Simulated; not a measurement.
Au:
```xyz
1
Lattice="2.7408 0.0000 0.0000 -1.3704 2.3736 0.0000 0.0000 0.0000 26.0000" Properties=species:S:1:pos:R:3 pbc="T T F"
Au     0.0000     0.0000    13.0000
```
The layer is periodic in x and y and isolated along z.

In-plane strain on the PBE-relaxed layer, atoms relaxed; DFT-PBE with PAW potentials. Strained cells keep their symmetry and size, so buckling under compression is not allowed; words on stability below refer to the unstrained layer.

| strain x / y (%) | ΔE (meV/atom) | tension xx (N/m) | tension yy (N/m) | work function (eV) |
|---|---|---|---|---|
| -4 / -4 | 107.7 | -7.60 | -7.60 | 5.20 |
| -2 / -2 | 24.3 | -3.21 | -3.21 | 5.37 |
| -1 / 0 | 1.9 | -0.98 | -0.45 | 5.47 |
| 0 / 0 | 0.0 | 0.00 | 0.00 | 5.50 |
| 1 / 0 | 1.8 | 0.86 | 0.44 | 5.53 |
| 2 / 2 | 20.1 | 2.31 | 2.31 | 5.60 |
| 4 / 4 | 73.4 | 3.96 | 3.96 | 5.69 |

Space group P6/mmm (flat triangular-type). The layer was typed in or built on a layer type; whether it exists free-standing was not checked. It is flat by the symmetry kept. The cell was relaxed with PBE under the symmetry of its start; whether a distortion lowers the energy is not shown. Spin–orbit coupling is left out wherever it is not named.

Potentials: the earlier of the program's two PAW sets.
